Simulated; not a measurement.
Polymorphs of BN, each relaxed with the unnamed program at the r²SCAN level (PAW):

A: wurtzite (P6_3mc)
a = b = 2.543 Å, c = 4.207 Å, α = β = 90.00°, γ = 120.00°

```tsv
atom	site	symmetry	x	y	z
B	2b	3m.	0.3333	0.6667	0.4998
N	2b	3m.	0.3333	0.6667	0.1252
```

B: zinc blende (F-43m)
a = 3.6088 Å, b = 3.6088 Å, c = 3.6088 Å, α = 90.00°, β = 90.00°, γ = 90.00°

```tsv
atom	site	symmetry	x	y	z
B	4a	-43m	0.0000	0.0000	0.0000
N	4d	-43m	0.7500	0.7500	0.7500
```

C: P4_2/mnm
a = b = 4.4018 Å, c = 2.5381 Å, α = β = γ = 90.00°

```csv
atom,site,symmetry,x,y,z
B,4f,m.2m,0.3258,0.3258,0.0000
N,4g,m.2m,0.1877,0.1877,0.5000
```

### Question
Rank these by energy per atom at 0 K (lowest first), as r²SCAN gives it.

### Answer
B (+0 meV/atom), A (+19 meV/atom), C (+110 meV/atom)

### Question
Give each one's gap.

### Answer
A 5.74 eV; B 4.99 eV; C 5.30 eV.

None of the three is the usual ambient phase, which is layered hexagonal BN. All cells were relaxed under the symmetry of their starts (and spin orders); stability against distortions was not tested throughout.

Energies hold the estimated change up to a 700 eV cutoff; steps of a few meV lie near the error of the meshes.

Potentials: the earlier of the program's two PAW sets. The files were generated under PBE; for other functionals the program regenerates the frozen cores, and for LDA and PBEsol the local potential too.
